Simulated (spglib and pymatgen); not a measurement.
```cif
data_Li4O4
_chemical_formula_sum 'Li4 O4'
_space_group_name_H-M_alt 'P63/mmc'
_space_group_IT_number 194
_space_group_name_Hall '-P 6c 2c'
_cell_length_a 3.10263
_cell_length_b 3.10263
_cell_length_c 7.56993
_cell_angle_alpha 90.000
_cell_angle_beta 90.000
_cell_angle_gamma 120.000
loop_
_atom_site_label
_atom_site_type_symbol
_atom_site_symmetry_multiplicity
_atom_site_Wyckoff_symbol
_atom_site_fract_x
_atom_site_fract_y
_atom_site_fract_z
_atom_site_occupancy
Li1 Li 2 a 0.00000 0.00000 0.00000 1
Li2 Li 2 c 0.33333 0.66667 0.25000 1
O1 O 4 f 0.66667 0.33333 0.14857 1
```

Q: Which lines does a powder of this crystal give with Cu Kα radiation (λ = 1.54184 Å)?

A: Simulated powder pattern, Cu Kα, λ = 1.54184 Å (kinematic, ideal powder, no thermal factors, no anomalous dispersion; the 30 strongest lines at most, above 1 %, up to 2θ = 90°):

```json
[
 {"2θ (°)": "23.50", "d (Å)": "3.785", "I/Imax (%)": "15", "hkl": "(0002)"},
 {"2θ (°)": "33.35", "d (Å)": "2.687", "I/Imax (%)": "35", "hkl": "(1 0 -1 0)"},
 {"2θ (°)": "35.45", "d (Å)": "2.532", "I/Imax (%)": "100", "hkl": "(1 0 -1 1)"},
 {"2θ (°)": "41.20", "d (Å)": "2.191", "I/Imax (%)": "28", "hkl": "(1 0 -1 2)"},
 {"2θ (°)": "48.08", "d (Å)": "1.892", "I/Imax (%)": "4.1", "hkl": "(0004)"},
 {"2θ (°)": "49.56", "d (Å)": "1.839", "I/Imax (%)": "18", "hkl": "(1 0 -1 3)"},
 {"2θ (°)": "59.60", "d (Å)": "1.551", "I/Imax (%)": "42", "hkl": "(1 1 -2 0)"},
 {"2θ (°)": "59.77", "d (Å)": "1.547", "I/Imax (%)": "11", "hkl": "(1 0 -1 4)"},
 {"2θ (°)": "64.97", "d (Å)": "1.435", "I/Imax (%)": "2.7", "hkl": "(1 1 -2 2)"},
 {"2θ (°)": "70.03", "d (Å)": "1.343", "I/Imax (%)": "1.8", "hkl": "(2 0 -2 0)"},
 {"2θ (°)": "71.29", "d (Å)": "1.323", "I/Imax (%)": "5.7", "hkl": "(2 0 -2 1)"},
 {"2θ (°)": "71.53", "d (Å)": "1.319", "I/Imax (%)": "23", "hkl": "(1 0 -1 5)"},
 {"2θ (°)": "75.02", "d (Å)": "1.266", "I/Imax (%)": "3.8", "hkl": "(2 0 -2 2)"},
 {"2θ (°)": "75.33", "d (Å)": "1.262", "I/Imax (%)": "1.7", "hkl": "(0006)"},
 {"2θ (°)": "79.97", "d (Å)": "1.200", "I/Imax (%)": "2.2", "hkl": "(1 1 -2 4)"},
 {"2θ (°)": "81.10", "d (Å)": "1.186", "I/Imax (%)": "3.0", "hkl": "(2 0 -2 3)"},
 {"2θ (°)": "89.45", "d (Å)": "1.095", "I/Imax (%)": "2.7", "hkl": "(2 0 -2 4)"}
]
```

Coordinates from mp-841 of the Materials Project (computed, not measured). Worked out with spglib and pymatgen to 0.01 Å.
